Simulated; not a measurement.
**Computed properties of CaCl$_{2}$**

CaCl2:
```
CaCl2
1.0
    6.45718     0.00000     0.00000
    0.00000     6.45718     0.00000
    0.00000     0.00000     4.19544
Ca Cl
2 4
Direct
  0.50000   0.50000   0.50000
  0.00000   0.00000   0.00000
  0.69626   0.69626   0.00000
  0.30374   0.30374   0.00000
  0.80374   0.19626   0.50000
  0.19626   0.80374   0.50000
```

Space group P4_2/mnm (No. 136), rutile; conventional cell a = b = 6.4572 Å, c = 4.1954 Å, α = β = γ = 90.00°.

Method: PBE (plane waves, PAW). Geometry: relaxed at this level of theory. Other levels are named where they apply.

### Cell and energy

- Volume per atom: 29.15 Å³
- Density: 2.11 g/cm³
- Formation energy from the elements (no fitted shifts): -233 kJ/mol of atoms

### Electronic structure

Band gap: 5.33 eV (direct)
Valence-band maximum: at Γ
Conduction-band minimum: at Γ
Electron effective mass: 0.69, 1.2, 1.2 mₑ (principal values)
Hole effective mass: 2.1, 2.1, 2.6 mₑ (principal values)

### Mechanics

* **Bulk modulus (Birch–Murnaghan fit)**: 312 kbar
* **Pressure derivative B′**: 5.0

The workflow started from a Materials Project entry (that database holds measured and hypothetical structures alike); the Crystallography Open Database copy checked does not list it. COD files the formula under space group No. 58. Whether it is the stable phase at ambient conditions was not checked. The cell was relaxed with PBE under the symmetry of its start; its stability against distortions is not shown here. The references are the lowest solids computed at this level, not always the standard phases (solids in place of the gases).

Potentials: the later of the program's two PAW sets.
